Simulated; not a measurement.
## Sr2B3: balancing the decomposition

Level of theory: DFT PBE, scalar-relativistic, plane waves, PAW. All cells share a 420 eV cutoff and Γ-centred k meshes spaced at most about 0.3 Å⁻¹ (about 0.25 or finer for metals, 2π included). No spin polarisation.

Formation energies are uncorrected and refer to the elements' standard structures at the same level.

These are static total energies at zero pressure.

A trial structure of Sr2B3 (reached from: P2Rh3 type (P-4m2); relaxed: space group P-4m2 (No. 115), a = 3.318 Å, c = 8.504 Å) has a formation energy of 0.266 eV/atom. It holds B–B nets (shortest 1.76 Å). At its composition the lowest mixture among the elements and 1 reference phase computed alike (others may be missing) consists of these:

```json
{"phase": "Sr (solid)", "source": "element", "ΔE_f (eV/atom)": "0.000"}
{"phase": "SrB6 (Pm-3m)", "source": "Materials Project", "ΔE_f (eV/atom)": "-0.453"}
```

Problem. Write the balanced decomposition and find its energy per atom, per formula unit and per mole of formula units.

Solution. Balancing Sr and B gives 2 Sr2B3 → 3 Sr + SrB6. The left side holds 10 atoms, and the products take 3/10 (Sr) and 7/10 (SrB6) of them. The mixture therefore lies at 3/10 × (0.000) + 7/10 × (-0.453) = -0.317 eV/atom. The reaction energy is -0.317 − (0.266) = -0.583 eV/atom. Times 5 atoms that is -2.915 eV per Sr2B3, and times 96.485 it is -281 kJ per mole of Sr2B3. Decomposition is downhill, so the trial structure is unstable against this mixture.
